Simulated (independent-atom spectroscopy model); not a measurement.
## X-ray reflectivity of Pd / GaAs / Si

Calculated: specular X-ray reflectivity by Parratt recursion with Névot-Croce roughness and Henke factors; no beam divergence or background; θ is the grazing angle of incidence, not 2θ. Photon energy 8047.8 eV; layers from the top.

| layer | density (g/cm³) | thickness (nm) | roughness of its top (nm) |
| --- | --- | --- | --- |
| Pd | 11.97 | 33.5 | 0.27 |
| GaAs | 4.76 | 47.2 | 0.18 |
| Si | 2.33 | substrate | 0.85 |

(θ (°), log₁₀ R): (0.060, -0.01), (0.070, -0.01), (0.080, -0.01), (0.090, -0.01), (0.100, -0.02), (0.110, -0.02), (0.120, -0.02), (0.130, -0.02), (0.140, -0.02), (0.150, -0.03), (0.160, -0.03), (0.170, -0.03), (0.180, -0.03), (0.190, -0.03), (0.200, -0.04), (0.210, -0.04), (0.220, -0.04), (0.230, -0.04), (0.240, -0.04), (0.250, -0.05), (0.260, -0.05), (0.270, -0.05), (0.280, -0.06), (0.290, -0.06), (0.300, -0.06), (0.310, -0.07), (0.320, -0.07), (0.330, -0.07), (0.340, -0.08), (0.350, -0.08), (0.360, -0.09), (0.370, -0.10), (0.380, -0.10), (0.390, -0.11), (0.400, -0.12), (0.410, -0.13), (0.420, -0.15), (0.430, -0.17), (0.440, -0.20), (0.450, -0.23), (0.460, -0.29), (0.470, -0.38), (0.480, -0.49), (0.490, -0.58), (0.500, -0.63), (0.510, -0.70), (0.520, -0.82), (0.530, -0.98), (0.540, -1.09), (0.550, -1.05), (0.560, -0.99), (0.570, -1.00), (0.580, -1.09), (0.590, -1.21), (0.600, -1.37), (0.610, -1.54), (0.620, -1.59), (0.630, -1.46), (0.640, -1.34), (0.650, -1.31)

The reflectivity stays below one half from 0.47° on. Away from its ends the grid shows 2 minima deeper than 0.02 in log₁₀ R, and log₁₀ R is -1.3 at 0.65°.
